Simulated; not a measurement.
# HfO2: computed property card

HfO$_{2}$:
```cif
data_HfO2
_chemical_formula_sum 'Hf1 O2'
_space_group_name_H-M_alt 'P 1'
_space_group_IT_number 1
_cell_length_a 3.60489
_cell_length_b 3.60489
_cell_length_c 3.60489
_cell_angle_alpha 60.000
_cell_angle_beta 60.000
_cell_angle_gamma 60.000
loop_
_space_group_symop_operation_xyz
  'x, y, z'
loop_
_atom_site_label
_atom_site_type_symbol
_atom_site_fract_x
_atom_site_fract_y
_atom_site_fract_z
_atom_site_occupancy
Hf1 Hf 0.00000 0.00000 0.00000 1
O1 O 0.75000 0.75000 0.75000 1
O2 O 0.25000 0.25000 0.25000 1
```

Space group Fm-3m (No. 225), fluorite; conventional cell a = b = c = 5.0981 Å, α = β = γ = 90.00°.

Method: PBE in a plane-wave PAW code. Geometry: relaxed at this level of theory. Other levels are named where they apply.

Cell and energy:

- Volume per atom = 11.04 Å³
- Density = 10.55 g/cm³
- Formation energy from the elements (no fitted shifts) = -3.35 eV/atom

Electronic structure:

- Band gap = 3.75 eV (direct)
- Valence-band maximum = at X
- Conduction-band minimum = at X (3 equivalent valleys)
- Electron effective mass = 0.74, 0.74, 1.2 mₑ (principal values)
- Electron effective mass with spin–orbit coupling = 0.75, 0.75, 1.2 mₑ (principal values)
- Hole effective mass = 0.29, 3.1, 3.1 mₑ (principal values)
- Hole effective mass with spin–orbit coupling = 0.29, 3.1, 3.1 mₑ (principal values)
- Gap with spin–orbit coupling = 3.75 eV

Mechanics:

Bulk modulus (Birch–Murnaghan fit): 2460 kbar
Pressure derivative B′: 4.2

This is a known high-temperature phase of the composition, computed here at zero pressure and temperature. Symmetry was held in the PBE relaxation; whether a distortion lowers the energy is not shown. The run is not spin-polarised. The references are the lowest solids computed at this level, not always the standard phases (solids in place of the gases). Scalar-relativistic: spin–orbit coupling is off unless named, which matters more the heavier the elements.

Potentials: the earlier of the program's two PAW sets.
